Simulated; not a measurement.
ZnO (rock salt, Fm-3m) at seven volumes, DFT-PBEsol with PAW potentials, scaled uniformly. One row is withheld.

```tsv
V (Å³/atom)	P (GPa)	gap on the k-mesh (eV)
8.824	21.83	1.37
9.115	13.31	1.20
9.406	6.11	1.05
9.697	0.01	0.90
9.988	-5.17	0.76
10.279	?	?
10.570	-13.27	0.52
```

Problem. Fit the shown pressures and predict the withheld one.

Solution. P = (3/2)B₀(x^(7/2) − x^(5/2))[1 + (3/4)(B′ − 4)(x − 1)] with x = (V₀/V)^(2/3). Least squares on the six rows gives V₀ = 9.697 Å³/atom, B₀ = 187 GPa, B′ = 4.50. At V = 10.279, x = 0.9619 and P = -9.56 GPa. The run itself gave -9.56 GPa.

Problem. Do the same for the gap.

Solution. A parabola in y = ln(V/V₀) gives E_g = 0.90 + (-4.7)y + (3)y² eV; at y = 0.0583 that is 0.64 eV. The run gave 0.64 eV.

This is a known high-pressure phase of the composition, relaxed here at zero pressure and then scaled to the other volumes, all without temperature. The PBEsol relaxation kept the symmetry of its start; phonons on a q-mesh at the relaxed volume show no instability.

Potentials: the later of the program's two PAW sets.
